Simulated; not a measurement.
Unnamed-code input:

Unnamed-code input:
```yaml
crystal:
  lattice:
    - [-1.3798457451, 1.9777295245, 4.1523350341]
    - [1.3798457451, -1.9777295245, 4.1523350341]
    - [1.3798457451, 1.9777295245, -4.1523350341]
  atoms:
    - { symbol: Mo, position: [0.0, 0.0, 0.0] }
    - { symbol: Pt, position: [0.6634074549, 0.6634074549, 0.0] }
    - { symbol: Pt, position: [0.3365925451, 0.3365925451, 0.0] }
kpoints:
  mp_grid: { grid: [18, 18, 18] }
hamiltonian:
  xc: r2scan
  pseudopotentials: { kind: paw }
scf:
  occupations: { method: gaussian, width: 0.1 }
relax:
  f_tol: 0.01
  max_steps: 60
  cell: { stress_tol: 0.015 }
output: { eigenvalues: true }
```

Output (shortened):

```
Relaxation: its limit of steps is 60 (relax.max_steps)
basis.fft_grid_basis auto: the FFT boxes are laid along the combinations [[1, 0, 1], [0, 1, 1], [0, 0, 1]] of the cell's own vectors, 3.955, 2.760 and 4.802 Å …
Pseudopotentials: kind: paw
Pseudopotential: Mo, paw, valence charge 14
Pseudopotential: Pt, paw, valence charge 18
Functional definition: r2SCAN
Crystal: 3 atoms, lattice volume = 45.326 Å³
Basis set: ecut = 500 eV, 1137 PW (Γ), FFT grids on a1+a3, a2+a3, a3, exchange–correlation on 120×96×144 points (64 copies of the dense FFT grid, shifted against one another)
Bands: 30, of which v1, the nominal top of the filled ones, is band 25 counted from 1 (24 counted from 0)
Symmetry: 8 space group operations
Space group: Immm (ITA 71), of the structure as read, at distance tolerance 3.6e-5 Å
k-points: 865 of 5832
PAW frozen core: Mo, regenerated for the run's functional
PAW frozen core: Pt, regenerated for the run's functional
Initial wavefunctions: pseudopotential atomic-orbital guess
Eigensolver: davidson
Functional: x = r2scan, c = r2scan; τ floored in thin density (d = 2e-4 eV/Å³)
all-band conjugate gradients solve this SCF's bands
SCF 1 converged in 7 iterations: F = -30042.339311 eV  dr2 = 6.87e-8
relax step   1: F+E_penalty+E_count = -30042.33931101 eV  Δ(F+E_penalty+E_count) = +0.000e0 eV  max|allowed force component| = 1.539e-2 eV/Å  Δτ_max = 0.0000 Å  P = -0.041 GPa  Ω = 45.326 Å³  (7 SCF iters, dr2 threshold 1.00e-7 eV, accepted)
density extrapolation: transplant  |δρ|_rms = 6.028e-2 e/Å³  SAD shift = 5.082e-3 e/Å³
Crystal: 3 atoms, lattice volume = 45.313 Å³
Basis set: ecut = 500 eV, 1141 PW (Γ), FFT grids on a1+a3, a2+a3, a3, exchange–correlation on 120×96×144 points (64 copies of the dense FFT grid, shifted against one another)
Initial density: handed on by an earlier stage of this run
Initial wavefunctions: those handed on with the density
SCF 2 converged in 5 iterations: F = -30042.339322 eV  dr2 = 2.67e-8
relax step   2: F+E_penalty+E_count = -30042.33932211 eV  Δ(F+E_penalty+E_count) = -1.110e-5 eV  max|allowed force component| = 1.439e-2 eV/Å  Δτ_max = 0.0015 Å  P = +0.059 GPa  Ω = 45.313 Å³  energy of the carried Pulay correction = +6.808e-6 eV  (5 SCF …
density extrapolation: transplant  |δρ|_rms = 6.032e-2 e/Å³  SAD shift = 2.425e-3 e/Å³
Crystal: 3 atoms, lattice volume = 45.322 Å³
SCF 3 converged in 4 iterations: F = -30042.339343 eV  dr2 = 2.81e-8
relax step   3: F+E_penalty+E_count = -30042.33934275 eV  Δ(F+E_penalty+E_count) = -2.064e-5 eV  max|allowed force component| = 9.228e-5 eV/Å  Δτ_max = 0.0007 Å  P = -0.007 GPa  Ω = 45.322 Å³  energy of the carried Pulay correction = +2.185e-6 eV  (4 SCF …
Crystal: 3 atoms, lattice volume = 45.322 Å³
Initial wavefunctions: pseudopotential atomic-orbital guess (no wavefunctions were taken with the density)
SCF 4 converged in 6 iterations: F = -30042.339341 eV  dr2 = 1.45e-12
relax step   4: F+E_penalty+E_count = -30042.33934075 eV  Δ(F+E_penalty+E_count) = +2.005e-6 eV  max|allowed force component| = 7.656e-5 eV/Å  Δτ_max = 0.0000 Å  P = -0.007 GPa  Ω = 45.322 Å³  stress off target by 9.64e-3 GPa  SCF on the basis re-selected at …
SCF converged after 6 iterations
Free energy (F): -30042.339341 eV
Harris-Foulkes:  -30042.339341 eV  (|F-HF|=7.28e-12)
Internal energy: -30042.329951 eV  (E = F + TS)
E sigma→0 (E₀):  -30042.334646 eV
Entropy (-TS):   -0.009390 eV (-3.130 meV/atom)
Fermi energy:    23.032686 eV
--- Per-component energies (eV) ---
  E_band       = -361.703587
  E_kinetic    = 1716.445258
  E_local      = -3772.680403  (includes V_loc(G=0)·N_el)
  E_nonlocal   = 542.947809
  E_hartree    = 1382.405097
  E_xc         = -680.615973
  E_vxc        = -934.344494  (∫ρ·V_xc dr)
  E_paw        = -22176.123137  (= ΣΔE_a)
  E_vpaw       = -739.311143  (= ΣTr[D̂ρ^β])
  E_aug_tail   = 0.000302  (compensation charges beyond the density's cutoff)
  E_vtau       = 60.428883  (kinetic-family band-sum trace: ∫τ·v_τ [+ j·A + Jᵃ·Aᵃ] dr)
  E_ewald      = -7054.024710
  E_core_change = -0.684193  (= ΣΔE_core)
  E_smearing   = -0.009390  (= −TS)
  E_closure    = 0.000000  (closes the sum)
  Σ components = -30042.339341   (vs F -30042.339341, Δ=0.00e0)
--- Forces (eV/Å), atoms counted from 1 ---
  atom   1  Mo     0.00000000     0.00000000     0.00000000
  atom   2  Pt     0.00000000     0.00000000    -0.00007656
  atom   3  Pt     0.00000000     0.00000000     0.00007656
  max |Σ_I F_I| component: 1.73e-18 eV/Å
--- Stress (GPa, compression-positive) ---
       -0.009639       0.000000       0.000000
        0.000000      -0.005363       0.000000
        0.000000       0.000000      -0.005148
  P = ⅓ Tr σ = -0.0067 GPa (-0.067 kbar)
  The stress holds the Pulay correction. Without it, at fixed plane waves, as pw.x and ABINIT print it: P = -0.0876 GPa
  The stress includes an estimate of the error left by incomplete SCF convergence (largest component 0.0000 GPa).
--- Band table (eV; the first three rows and the last of 865) ---
  k-point 0: bands = ["-78.0007", "-77.9711", "-40.5081", "-31.7626", "-31.7085", "-31.5195", "-31.5050", "-31.4577", "-31.3928", "-13.8896", "-13.8335", "-13.2670", "12.8783", "16.5536", "17.3439", "17.8018", "18.1550", "18.6916", "18.9083", "19.2487", …
  k-point 1: bands = ["-78.0000", "-77.9710", "-40.5049", "-31.7619", "-31.7059", "-31.5206", "-31.5073", "-31.4620", "-31.4024", "-13.8862", "-13.8314", "-13.2959", "13.0111", "16.6410", "17.4140", "17.7897", "18.0834", "18.6852", "18.8029", "19.2403", …
  k-point 2: bands = ["-77.9979", "-77.9707", "-40.4958", "-31.7599", "-31.6985", "-31.5244", "-31.5180", "-31.4706", "-31.4295", "-13.8767", "-13.8253", "-13.3785", "13.3945", "16.8907", "17.5934", "17.7322", "17.8523", "18.6432", "18.6622", "19.1505", …
  k-point 864: bands = ["-77.9920", "-77.9798", "-40.5101", "-31.7281", "-31.6710", "-31.5921", "-31.4998", "-31.4726", "-31.3779", "-13.9022", "-13.8299", "-13.2659", "15.0185", "15.4262", "15.9939", "16.5137", "17.6799", "18.8645", "18.9880", "19.8353", …
  band table: 30 of 30 bands, residual norms ≤ 1.0e-3 eV
--- Relaxed structure (3 steps of the walk, 3 accepted, 1 SCFs on fresh bases) ---
  F+E_penalty+E_count = -30042.33934075 eV   max|allowed force component| = 7.656e-5 eV/Å   (the final SCF, on the basis selected at the relaxed cell)
to start a new deck from the relaxed geometry:
  cell:  # Å, volume = 45.3219 Å³
    - [-1.3791712779110576, 1.9778135340297747, 4.153792270941771]
    - [1.3791712779110576, -1.9778135340297747, 4.153792270941771]
    - [1.3791712779110576, 1.9778135340297747, -4.153792270941771]
  atoms:
    - { symbol: Mo, position: [0.0, 0.0, 0.0] }
    - { symbol: Pt, position: [0.6633101378384648, 0.6633101378384648, 0.0] }
    - { symbol: Pt, position: [0.3366898621615353, 0.3366898621615353, 0.0] }
```

Cost: about 9 core-minutes (a rough figure) on shared cores.

The workflow started from a Materials Project entry (that database holds measured and hypothetical structures alike); the Crystallography Open Database files this formula in space group No. 71, but the cells were not matched. Its standing as an ambient phase is unchecked. The cell was relaxed with r²SCAN under the symmetry of its start; its stability against distortions is not shown here. No spin polarisation was allowed. Spin–orbit coupling is left out wherever it is not named.

Potentials: the later of the program's two PAW sets.

The unnamed code is a plane-wave DFT program.
